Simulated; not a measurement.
Cm2Ge in the antifluorite structure

Computed with an electronic-structure code (plane waves, PAW, 420 eV cutoff): PBEsol, scalar-relativistic, collinear spin, Γ-centred 8×8×8 mesh, 0.05 eV Gaussian smearing. The datasets are the program's generated set soft_2.

```
CELL_PARAMETERS angstrom
0.00000 3.43990 3.43990
3.43990 0.00000 3.43990
3.43990 3.43990 0.00000
ATOMIC_POSITIONS crystal
Cm 0.25000 0.25000 0.25000
Cm 0.75000 0.75000 0.75000
Ge 0.00000 0.00000 0.00000
```

This is a trial structure made by placing the elements on a prototype's sites, so it needn't be the stable form.

Magnetic state: ferromagnetic, site spin moments Cm 6.85 μB.

Cell and atoms are those of this level's equilibrium.

Path: Γ–X–U | K–Γ–L–W–X, with Γ = (0.000, 0.000, 0.000), X = (0.500, 0.000, 0.500), U = (0.625, 0.250, 0.625), K = (0.375, 0.375, 0.750), L = (0.500, 0.500, 0.500), W = (0.500, 0.250, 0.750) in reciprocal vectors of the calculation's cell.

Question: Is it a metal or an insulator, and if it has a gap, where are the band edges on this path?

Answer: A metal: bands cross the Fermi level.

Levels between -5 and 3 eV from the Fermi level at the path's named points:
| point | spin | below E_F (eV) | above E_F (eV) |
| --- | --- | --- | --- |
| Γ | up | -3.43 -3.43 -3.43 -3.35 -3.10 -3.10 -3.10 -3.09 -3.09 -3.09 -2.87 -2.84 -2.84 -2.84 -2.65 -2.65 -2.65 -1.33 -1.33 | 0.37 |
| Γ | down | -2.55 -2.55 -2.55 -0.66 | 0.15 0.15 0.67 0.67 0.67 0.73 0.73 0.73 0.83 0.83 0.83 1.00 1.05 1.05 1.05 2.24 |
| X | up | -4.70 -3.38 -3.38 -3.29 -3.25 -3.03 -3.03 -3.01 -3.01 -2.99 -2.95 -2.79 -2.76 -2.76 -2.73 -1.13 -1.08 -0.62 -0.62 -0.46 | 2.79 2.79 2.96 2.96 |
| X | down | -3.83 -0.81 -0.81 -0.36 | 0.27 0.28 0.69 0.69 0.71 0.71 0.74 0.74 0.95 1.12 1.15 1.15 1.15 1.15 1.19 1.21 |
| U and K | up | -4.05 -3.41 -3.39 -3.25 -3.23 -3.16 -3.06 -3.03 -3.02 -2.97 -2.96 -2.85 -2.82 -2.77 -2.67 -2.19 -1.04 -0.97 | 0.21 0.56 2.17 2.52 |
| U and K | down | -3.11 -1.78 -1.10 -0.39 | 0.33 0.44 0.63 0.66 0.69 0.69 0.75 0.83 1.00 1.02 1.02 1.09 1.10 1.15 1.86 2.04 |
| L | up | -3.66 -3.37 -3.37 -3.15 -3.10 -3.10 -3.07 -3.07 -3.06 -3.06 -3.05 -2.98 -2.96 -2.94 -2.91 -1.53 -1.53 | 0.80 0.80 1.20 1.20 2.30 2.30 2.31 2.31 |
| L | down | -2.71 -1.63 -1.63 | 0.28 0.29 0.37 0.37 0.65 0.65 0.66 0.66 0.75 0.84 0.85 0.88 1.15 1.15 2.42 2.42 2.62 2.84 |
| W | up | -3.63 -3.63 -3.41 -3.26 -3.22 -3.15 -3.15 -3.10 -2.96 -2.96 -2.93 -2.91 -2.75 -2.75 -2.62 -2.62 -1.27 -0.36 | 0.40 0.40 2.19 2.19 2.48 |
| W | down | -2.54 -2.54 -1.12 -0.20 | 0.30 0.52 0.52 0.64 0.79 0.79 0.82 0.86 0.94 0.95 0.95 1.16 1.16 1.19 1.94 1.94 |

Without a U the 5f levels of Cm lie too near the Fermi level, so their share of the states there, and what hangs on it, is overstated. Scalar-relativistic only: spin–orbit splittings of the heavy atoms' levels are missing. The run wasn't fully tested for a lower electronic state. Site moments are of spin, integrated over atomic spheres. No antiparallel order was tried.

Time and hardware: the run behind this (3 atoms in its input, 2 SCF iterations) took 18 s of wall time on 4 threads (processor not recorded). Command: `dft run input.yaml --threads 4 --pin off --max-ram 4096MiB --backend cpu --events-out ev --progress --plain --runs-dir out`. The program was a development build.
